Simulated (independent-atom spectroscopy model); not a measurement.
Peak areas are calculated for a homogeneous solid (computed cross sections, dipole angular factors, TPP-2M paths, tabulated binding energies of the elements, no chemical shifts). The TPP-2M gap parameter is set to 0, which shortens the paths if the solid is an insulator. Listed are full shells bound by more than 14 eV, with kinetic energy above 150 eV and area above 1 % of the strongest (a doublet is listed only if both partners pass the cuts on binding and kinetic energy, and then whole if its stronger partner passes 1 %); Auger lines and the 2s levels of N, O and F are left out, and shallow levels are bands in real solids. Conditions: photon energy 1486.7 eV, 60° between source and analyser; density 8.284 g/cm³.

Q: Every element of the compound shows at least one peak. Which elements are present, and in what ratio?

| binding energy (eV) | relative intensity |
| --- | --- |
| 24.1 | 7.3 |
| 30.3 | 3.5 |
| 52.0 | 3.8 |
| 88.6 | 22.1 |
| 91.4 | 11.5 |
| 139.8 | 12.4 |
| 182.4 | 89.5 |
| 191.2 | 61.7 |
| 339.7 | 47.5 |
| 388.7 | 19.9 |
| 480.5 | 16.3 |
| 1021.8 | 100.0 |
| 1044.9 | 49.9 |
| 1196.2 | 24.0 |

In this model the signal per atom, relative to the largest, is 0.895 for the peak at 182.4, 1.00 for the peak at 1021.8.

A: YbZn. Assignments: 24.1 Yb 5p3/2, 30.3 Yb 5p1/2, 52.0 Yb 5s, 88.6 Zn 3p3/2, 91.4 Zn 3p1/2, 139.8 Zn 3s, 182.4 Yb 4d5/2, 191.2 Yb 4d3/2, 339.7 Yb 4p3/2, 388.7 Yb 4p1/2, 480.5 Yb 4s, 1021.8 Zn 2p3/2, 1044.9 Zn 2p1/2, 1196.2 Zn 2s. Intensity over signal per atom gives Yb 89.5/0.895 ≈ 100, Zn 100.0/1.00 ≈ 100, in the ratio 1 : 1.
